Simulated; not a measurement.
Space group Fm-3m (No. 225). a = 5.711 Å, b = 5.711 Å, c = 5.711 Å, α = 90.00°, β = 90.00°, γ = 90.00°
```csv
atom,site,symmetry,x,y,z
Mn,8c,-43m,0.2500,0.2500,0.7500
Mn,4a,m-3m,0.0000,0.0000,0.0000
Al,4b,m-3m,0.5000,0.0000,0.0000
```

Equation of state of this Mn$_{3}$Al structure (not necessarily the ground state), with shape and atoms relaxed at each volume where symmetry leaves them free. It has no gap at any of these volumes. These are results of DFT PBE, scalar-relativistic, plane waves, PAW, not measurements.

Plane waves to 420 eV, a k mesh through Γ of 12×12×12 on the computed 4-atom cell and Gaussian smearing (0.10 eV); collinear spin.

```csv
V (Å³/atom),E − E(largest V) (meV/atom),P (GPa)
10.242,68.03,30.97
10.591,-2.38,25.47
10.941,-49.71,18.12
11.290,-41.57,5.72
11.639,-47.83,0.00
11.988,-42.29,-4.63
12.337,-29.31,-7.97
12.803,0.00,-12.93
```

Task: Does one Birch–Murnaghan curve describe these points?

Result: Not well: the fit leaves 5.92 meV/atom rms, which suggests a change of structure or state along the series.

Wall time of the runs with 4 atoms in the input, where recorded: PBE single point (7 runs), 58 s to 3.6 min each on one thread of Intel Xeon at 2.5 GHz (Skylake/Cascade Lake); PBE cell relaxation, 66 s on one thread of AMD EPYC 7R43 (Zen 3). Each time covers all that its run computed. The hosts were shared, and the program was a development build.
